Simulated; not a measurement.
Ga:
Space group Fd-3m, origin choice 1 (No. 227); a = b = c = 5.759 Å, α = β = γ = 90.00°

```csv
atom,site,symmetry,x,y,z
Ga,8b,-43m,0.5000,0.5000,0.5000
```
(The calculation used a cell of 2 atoms; values per cell refer to that cell.)

Relaxed with PBEsol.

Task: Which orbitals make up the states near the Fermi level at the PBEsol level (PAW)?

Result: Within 0.5 eV of the Fermi level: Ga 4p 93 %, Ga 4s 7 %. Projections are on Löwdin-orthogonalised atomic valence shells; empty p or d shells of many metals are not among them.

Task: Tabulate the density of states.

Result: States/eV per cell of 2 atoms, in 0.25 eV bins, energy from the Fermi level.

| E (eV) | total | Ga 4p | Ga 4s | Ga 3d |
|---|---|---|---|---|
| -7.85 | 0.56 | 0.19 | 0.36 | 0.00 |
| -7.60 | 0.65 | 0.22 | 0.42 | 0.00 |
| -7.35 | 0.83 | 0.27 | 0.55 | 0.01 |
| -7.10 | 0.86 | 0.28 | 0.56 | 0.01 |
| -6.85 | 0.76 | 0.26 | 0.49 | 0.01 |
| -6.60 | 0.67 | 0.24 | 0.43 | 0.01 |
| -6.35 | 0.58 | 0.21 | 0.36 | 0.00 |
| -6.10 | 0.48 | 0.18 | 0.30 | 0.00 |
| -5.85 | 0.38 | 0.14 | 0.23 | 0.00 |
| -5.60 | 0.10 | 0.04 | 0.06 | 0.00 |
| -5.35 | 0.09 | 0.04 | 0.05 | 0.00 |
| -5.10 | 0.34 | 0.14 | 0.20 | 0.00 |
| -4.85 | 0.50 | 0.22 | 0.28 | 0.00 |
| -4.60 | 1.34 | 0.74 | 0.58 | 0.01 |
| -4.35 | 0.98 | 0.54 | 0.43 | 0.00 |
| -4.10 | 0.70 | 0.38 | 0.32 | 0.00 |
| -3.85 | 0.57 | 0.30 | 0.26 | 0.00 |
| -3.60 | 0.48 | 0.26 | 0.22 | 0.00 |
| -3.35 | 0.41 | 0.22 | 0.19 | 0.00 |
| -3.10 | 0.35 | 0.19 | 0.16 | 0.00 |
| -2.85 | 0.31 | 0.17 | 0.14 | 0.00 |
| -2.60 | 0.27 | 0.15 | 0.12 | 0.00 |
| -2.35 | 0.24 | 0.13 | 0.10 | 0.00 |
| -2.10 | 0.41 | 0.31 | 0.10 | 0.00 |
| -1.85 | 1.06 | 0.94 | 0.11 | 0.00 |
| -1.60 | 1.06 | 0.93 | 0.12 | 0.00 |
| -1.35 | 0.97 | 0.84 | 0.12 | 0.00 |
| -1.10 | 1.00 | 0.87 | 0.12 | 0.00 |
| -0.85 | 1.07 | 0.95 | 0.12 | 0.00 |
| -0.60 | 1.26 | 1.14 | 0.11 | 0.00 |
| -0.35 | 1.37 | 1.26 | 0.10 | 0.00 |
| -0.10 | 1.30 | 1.20 | 0.09 | 0.00 |
| 0.15 | 1.23 | 1.14 | 0.08 | 0.00 |
| 0.40 | 1.18 | 1.09 | 0.07 | 0.00 |
| 0.65 | 1.11 | 1.04 | 0.06 | 0.00 |
| 0.90 | 1.05 | 1.00 | 0.05 | 0.00 |
| 1.15 | 1.01 | 0.96 | 0.04 | 0.00 |
| 1.40 | 0.82 | 0.79 | 0.03 | 0.00 |
| 1.65 | 0.53 | 0.51 | 0.02 | 0.00 |
| 1.90 | 0.39 | 0.37 | 0.01 | 0.00 |
| 2.15 | 0.28 | 0.27 | 0.01 | 0.00 |
| 2.40 | 0.19 | 0.19 | 0.01 | 0.00 |
| 2.65 | 0.11 | 0.11 | 0.00 | 0.00 |
| 2.90 | 0.20 | 0.12 | 0.07 | 0.00 |
| 3.15 | 0.38 | 0.22 | 0.12 | 0.00 |
| 3.40 | 0.55 | 0.32 | 0.18 | 0.00 |
| 3.65 | 0.77 | 0.44 | 0.25 | 0.00 |
| 3.90 | 0.99 | 0.58 | 0.32 | 0.00 |
| 4.15 | 1.37 | 0.80 | 0.44 | 0.00 |
| 4.40 | 1.59 | 0.95 | 0.49 | 0.00 |
| 4.65 | 1.34 | 0.81 | 0.39 | 0.00 |

The start of the workflow was typed in or built on a structure type; neither database checked (COD, Materials Project) lists it. It is not the phase usual at ambient conditions (space group No. 64). The cell was relaxed with PBEsol under the symmetry of its start. At this level the phase is mechanically unstable. The volume moved by -22 % from the start of the relaxation. Scalar-relativistic: spin–orbit coupling is off unless named, which matters more the heavier the elements.

Potentials: the earlier of the program's two PAW sets. The files were generated under PBE; for other functionals the program regenerates the frozen cores, and for LDA and PBEsol the local potential too.
